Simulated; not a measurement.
Input file for the program:

Input:
```yaml
crystal:
  lattice:
    - [-1.4909233606, 1.4909233606, 1.4909233606]
    - [1.4909233606, -1.4909233606, 1.4909233606]
    - [1.4909233606, 1.4909233606, -1.4909233606]
  atoms:
    - { symbol: V, position: [0.0, 0.0, 0.0] }
kpoints:
  mp_grid: { grid: [19, 19, 19] }
  band_path:
    path:
      - [[0.0, 0.0, 0.0], [0.5, -0.5, 0.5], [0.0, 0.0, 0.5], [0.0, 0.0, 0.0], [0.25, 0.25, 0.25], [0.5, -0.5, 0.5]]  # Γ-H-N-Γ-P-H
      - [[0.25, 0.25, 0.25], [0.0, 0.0, 0.5]]  # P-N
    npoints: 18
hamiltonian:
  xc: r2scan
  pseudopotentials: { kind: paw }
scf:
  n_extra_bands: 8
  convergence: { dr2_threshold: 0.0000000001 }
  occupations: { method: gaussian, width: 0.1 }
checkpoint: { write: metal.run }
output:
  forces: true
  stress: true
  eigenvalues: true
  cutoff_correction: 700 eV
  dos:
    e_range: [-15.0, 12.0]
    de: 0.05
    nscf_kmesh: { grid: [29, 29, 29] }
    projected: { site_lists: { cell: [V] } }
```

Output (shortened):

```
Pseudopotential: V, paw, valence charge 13
Functional definition: r2SCAN
Crystal: 1 atoms, lattice volume = 13.256 Å³
Basis set: ecut = 500 eV, 321 PW (Γ), exchange–correlation on 80×80×80 points (64 copies of the dense FFT grid, shifted against one another)
Bands: 15, of which v1, the nominal top of the filled ones, is band 7 counted from 1 (6 counted from 0)
Symmetry: 48 space group operations
Space group: Im-3m (ITA 229), of the structure as read, at distance tolerance 2.4e-5 Å
k-points: 220 of 6859
SCF iter   1: F=—  HF=-2917.042539 eV  |F-HF|=—  |Δ(HF+E_count)|=         —  Δρ=1.75e-2  dr2=3.02e-2  dr2_τ=2.01e-2  ethr=1.77e-3  ⟨swp⟩=5.0  Hψ=15381  notcnv=0
preconditioner: auto → none
SCF iter   2: F=—  HF=-2917.070497 eV  |F-HF|=—  |Δ(HF+E_count)|=   2.80e-2  Δρ=7.97e-3  dr2=5.82e-3  dr2_τ=4.71e-4  ethr=2.33e-4  ⟨swp⟩=3.0  Hψ=7542  notcnv=0  defer=500
SCF iter   3: F=—  HF=-2917.069151 eV  |F-HF|=—  |Δ(HF+E_count)|=   1.35e-3  Δρ=2.42e-3  dr2=2.81e-4  dr2_τ=5.55e-5  ethr=4.48e-5  ⟨swp⟩=2.8  Hψ=4985  notcnv=0  defer=500
SCF iter   4: F=—  HF=-2917.069607 eV  |F-HF|=—  |Δ(HF+E_count)|=   4.56e-4  Δρ=3.06e-4  dr2=5.03e-6  dr2_τ=1.51e-6  ethr=2.16e-6  ⟨swp⟩=3.0  Hψ=4290  notcnv=0  defer=500
SCF iter   5: F=—  HF=-2917.069622 eV  |F-HF|=—  |Δ(HF+E_count)|=   1.43e-5  Δρ=7.86e-5  dr2=2.76e-7  dr2_τ=3.24e-8  ethr=3.87e-8  ⟨swp⟩=3.0  Hψ=4264  notcnv=0  defer=500
SCF iter   6: F=—  HF=-2917.069621 eV  |F-HF|=—  |Δ(HF+E_count)|=   3.54e-7  Δρ=1.09e-5  dr2=9.80e-9  dr2_τ=8.47e-10  ethr=2.12e-9  ⟨swp⟩=2.0  Hψ=4222  notcnv=0  defer=500
SCF iter   7: F=—  HF=-2917.069621 eV  |F-HF|=—  |Δ(HF+E_count)|=   7.36e-9  Δρ=1.85e-6  dr2=2.51e-10  dr2_τ=1.95e-11  ethr=7.54e-11  ⟨swp⟩=2.9  Hψ=4292  notcnv=0  defer=500
SCF iter   8: F=-2917.069621 eV  HF=-2917.069621 eV  |F-HF|=9.09e-13  |Δ(HF+E_count)|=  2.51e-10  Δρ=8.55e-8  dr2=5.52e-13  dr2_τ=7.84e-14  ethr=1.00e-12  ⟨swp⟩=7.0  Hψ=11340  notcnv=0
SCF 1 converged in 8 iterations: F = -2917.069621 eV  dr2 = 5.52e-13
NSCF: frozen V_eff on 110 k-points
NSCF: frozen V_eff on 680 k-points
SCF converged after 8 iterations
Free energy (F): -2917.069621 eV
Harris-Foulkes:  -2917.069621 eV  (|F-HF|=9.09e-13)
Internal energy: -2917.061248 eV  (E = F + TS)
E sigma→0 (E₀):  -2917.065435 eV
Entropy (-TS):   -0.008373 eV (-8.373 meV/atom)
Estimated correction to a cutoff of 700 eV: -0.001514 eV
Fermi energy:    16.767864 eV
--- Per-component energies (eV) ---
  E_band       = -155.780813
  E_kinetic    = 336.788863
  E_local      = -879.567612  (includes V_loc(G=0)·N_el)
  E_nonlocal   = -45.735447
  E_hartree    = 404.813703
  E_xc         = -126.834380
  E_vxc        = -184.670138  (∫ρ·V_xc dr)
  E_paw        = -1121.238004  (= ΣΔE_a)
  E_vpaw       = -204.595722  (= ΣTr[D̂ρ^β])
  E_aug_tail   = 0.000166  (compensation charges beyond the density's cutoff)
  E_vtau       = 12.371641  (kinetic-family band-sum trace: ∫τ·v_τ [+ j·A + Jᵃ·Aᵃ] dr)
  E_ewald      = -1485.022758
  E_core_change = -0.265781  (= ΣΔE_core)
  E_smearing   = -0.008373  (= −TS)
  E_closure    =  0.000000  (closes the sum)
  Σ components = -2917.069621   (vs F -2917.069621, Δ=0.00e0)
  [band-id]    e_kinetic+e_local+e_nonlocal+2·e_hartree+e_vxc+e_vpaw+e_augmentation_tail+e_vtau = -155.780842   (vs E_band -155.780813, Δ=-2.96e-5)
--- Forces (eV/Å), atoms counted from 1 ---
  atom   1  V      0.00000000     0.00000000     0.00000000
  max |Σ_I F_I| component: 0.0 eV/Å
--- Stress (GPa, compression-positive) ---
       -0.010640       0.000000       0.000000
        0.000000      -0.010640       0.000000
        0.000000       0.000000      -0.010640
  P = ⅓ Tr σ = -0.0106 GPa (-0.106 kbar)
--- Band table (eV; the first three rows and the last of 220) ---
  k-point 0: bands = ["-49.5353", "-21.6415", "-21.6415", "-21.6415", "9.6795", "17.2560", "17.2560", "17.2560", "19.4763", "19.4763", "38.2500", "38.2500", "38.2500", "45.5200", "45.5200"]
  k-point 1: bands = ["-49.5296", "-21.6694", "-21.6498", "-21.6417", "9.7987", "17.2041", "17.2446", "17.3403", "19.4149", "19.4793", "38.0236", "38.2306", "38.3488", "45.1781", "45.8037"]
  k-point 2: bands = ["-49.5128", "-21.7498", "-21.6740", "-21.6423", "10.1478", "17.0567", "17.1953", "17.5885", "19.2679", "19.4903", "37.3652", "38.0948", "38.6266", "44.6032", "46.4065"]
  k-point 219: bands = ["-49.1725", "-22.3068", "-22.3014", "-22.3014", "13.6211", "13.6223", "20.6334", "20.6334", "20.7014", "27.3402", "27.7621", "27.7621", "34.3744", "34.5350", "40.5724"]
```

Cost: around 15 core-seconds (rough) on shared cores.

The cell was relaxed with r²SCAN under the symmetry of its start. The run is not spin-polarised.

Potentials: the later of the program's two PAW sets.

The program is a plane-wave DFT code.
